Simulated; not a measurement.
A run. Input:

Input:
```yaml
crystal:
  lattice:
    - [0.0, 2.4653276244, 2.4653276244]
    - [2.4653276244, 0.0, 2.4653276244]
    - [2.4653276244, 2.4653276244, 0.0]
  atoms:
    - { symbol: Be, position: [0.0, 0.0, 0.0] }
    - { symbol: Be, position: [0.25, 0.25, 0.25] }
kpoints:
  mp_grid: { grid: [14, 14, 14] }
  band_path:
    path:
      - [[0.0, 0.0, 0.0], [0.5, 0.0, 0.5], [0.625, 0.25, 0.625]]  # Γ-X-U
      - [[0.375, 0.375, 0.75], [0.0, 0.0, 0.0], [0.5, 0.5, 0.5], [0.5, 0.25, 0.75], [0.5, 0.0, 0.5]]  # K-Γ-L-W-X
    npoints: 18
hamiltonian:
  xc: r2scan
  pseudopotentials: { paw: { folder: ./paw }, kind: paw }
scf:
  n_extra_bands: 8
  convergence: { dr2_threshold: 0.0000000001 }
  occupations: { method: gaussian, width: 0.1 }
checkpoint: { write: metal.run }
output:
  forces: true
  stress: true
  eigenvalues: true
  cutoff_correction: 700 eV
  dos:
    e_range: [-15.0, 12.0]
    de: 0.05
    nscf_kmesh: { grid: [22, 22, 22] }
    projected: { site_lists: { cell: [Be] } }
```

Output (shortened):

```
Pseudopotential: Be, paw, valence charge 2
Functional definition: r2SCAN
Crystal: 2 atoms, lattice volume = 29.968 Å³
Basis set: ecut = 500 eV, 749 PW (Γ), exchange–correlation on 108×108×108 points (64 copies of the dense FFT grid, shifted against one another)
Bands: 10, of which v1, the nominal top of the filled ones, is band 2 counted from 1 (1 counted from 0)
Symmetry: 48 space group operations
Space group: Fd-3m (ITA 227), of the structure as read, at distance tolerance 3.1e-5 Å
k-points: 104 of 2744
iter 1 solved again at ethr=6.38e-4 eV; its pass at ethr=3.10e-3 eV (dr2=2.55e-2 eV) is discarded
SCF iter   1: F=—  HF=-183.214619 eV  |F-HF|=—  |Δ(HF+E_count)|=         —  Δρ=8.81e-3  dr2=2.54e-2  dr2_τ=1.94e-2  ethr=6.38e-4  ⟨swp⟩=1.1  Hψ=9185  notcnv=0
preconditioner: auto → none
SCF iter   2: F=—  HF=-183.234647 eV  |F-HF|=—  |Δ(HF+E_count)|=   2.00e-2  Δρ=4.41e-3  dr2=6.02e-3  dr2_τ=9.42e-5  ethr=6.36e-4  ⟨swp⟩=3.0  Hψ=2070  notcnv=0
SCF iter   3: F=—  HF=-183.242726 eV  |F-HF|=—  |Δ(HF+E_count)|=   8.08e-3  Δρ=2.52e-4  dr2=1.43e-5  dr2_τ=5.07e-7  ethr=1.50e-4  ⟨swp⟩=3.0  Hψ=1949  notcnv=0
SCF iter   4: F=—  HF=-183.242747 eV  |F-HF|=—  |Δ(HF+E_count)|=   2.04e-5  Δρ=6.82e-5  dr2=6.40e-7  dr2_τ=1.32e-8  ethr=3.56e-7  ⟨swp⟩=2.3  Hψ=1242  notcnv=0
SCF iter   5: F=—  HF=-183.242750 eV  |F-HF|=—  |Δ(HF+E_count)|=   3.12e-6  Δρ=4.63e-6  dr2=6.64e-9  dr2_τ=1.10e-10  ethr=1.60e-8  ⟨swp⟩=2.0  Hψ=1243  notcnv=0
SCF iter   6: F=-183.242750 eV  HF=-183.242750 eV  |F-HF|=2.06e-10  |Δ(HF+E_count)|=   7.93e-9  Δρ=6.19e-7  dr2=7.15e-11  dr2_τ=1.69e-12  ethr=2.50e-12  ⟨swp⟩=3.0  Hψ=3486  notcnv=0
the search or the solves at the SCF's close seem to have found levels that the self-consistency loop had missed (the run counts 1) …
SCF 1 converged in 6 iterations: F = -183.242750 eV  dr2 = 7.15e-11
NSCF: frozen V_eff on 110 k-points
NSCF: frozen V_eff on 328 k-points
SCF converged after 6 iterations
Free energy (F): -183.242750 eV
Harris-Foulkes:  -183.242750 eV  (|F-HF|=2.06e-10)
Internal energy: -183.238285 eV  (E = F + TS)
E sigma→0 (E₀):  -183.240517 eV
Entropy (-TS):   -0.004465 eV (-2.232 meV/atom)
Estimated correction to a cutoff of 700 eV: -0.000350 eV
Fermi energy:    2.311534 eV
--- Per-component energies (eV) ---
  E_band       = -2.824718
  E_kinetic    = 32.096524
  E_local      = -8.633895  (includes V_loc(G=0)·N_el)
  E_nonlocal   = 9.741205
  E_hartree    = 1.581537
  E_xc         = -33.976486
  E_vxc        = -37.748142  (∫ρ·V_xc dr)
  E_paw        = -121.095998  (= ΣΔE_a)
  E_vpaw       = -3.049304  (= ΣTr[D̂ρ^β])
  E_aug_tail   = 0.000000  (compensation charges beyond the density's cutoff)
  E_vtau       = 1.605828  (kinetic-family band-sum trace: ∫τ·v_τ [+ j·A + Jᵃ·Aᵃ] dr)
  E_ewald      = -62.927119
  E_core_change = -0.024054  (= ΣΔE_core)
  E_smearing   = -0.004465  (= −TS)
  E_closure    = 0.000000  (closes the sum)
  Σ components = -183.242750   (vs F -183.242750, Δ=0.00e0)
  [band-id]    e_kinetic+e_local+e_nonlocal+2·e_hartree+e_vxc+e_vpaw+e_augmentation_tail+e_vtau = -2.824710   (vs E_band -2.824718, Δ=8.18e-6)
--- Forces (eV/Å), atoms counted from 1 ---
  atom   1  Be     0.00000000     0.00000000     0.00000000
  atom   2  Be     0.00000000     0.00000000     0.00000000
  max |Σ_I F_I| component: 9.25e-18 eV/Å
--- Stress (GPa, compression-positive) ---
       -0.005864       0.000000       0.000000
        0.000000      -0.005864       0.000000
        0.000000       0.000000      -0.005864
  P = ⅓ Tr σ = -0.0059 GPa (-0.059 kbar)
--- Band table (eV; the first three rows and the last of 104) ---
  k-point 0: bands = ["-5.4978", "7.4819", "7.4819", "7.4819", "10.0137", "10.0137", "10.0137", "17.1723", "17.8145", "19.3707"]
  k-point 1: bands = ["-5.4158", "6.7664", "7.2833", "7.2833", "10.2699", "10.2699", "10.5404", "17.0034", "17.9842", "18.3957"]
  k-point 2: bands = ["-5.1699", "5.3890", "6.8663", "6.8663", "10.8080", "10.8080", "11.3777", "16.6095", "17.4946", "17.4946"]
  k-point 103: bands = ["0.4200", "0.4200", "1.6023", "1.6023", "11.9977", "11.9977", "15.2969", "15.2969", "20.4685", "20.4685"]
```

Cost: about 16 core-seconds (a rough figure) on shared cores.

The start of the workflow was typed in or built on a structure type; neither database checked (COD, Materials Project) lists it. It is not the phase usual at ambient conditions (space group No. 194). The r²SCAN relaxation kept the symmetry of its start. At this level the phase is mechanically unstable. The volume moved by 16 % from the start of the relaxation.

Potentials: the earlier of the program's two PAW sets. The files were generated under PBE; for other functionals the program regenerates the frozen cores, and for LDA and PBEsol the local potential too.

The program is a plane-wave DFT code.
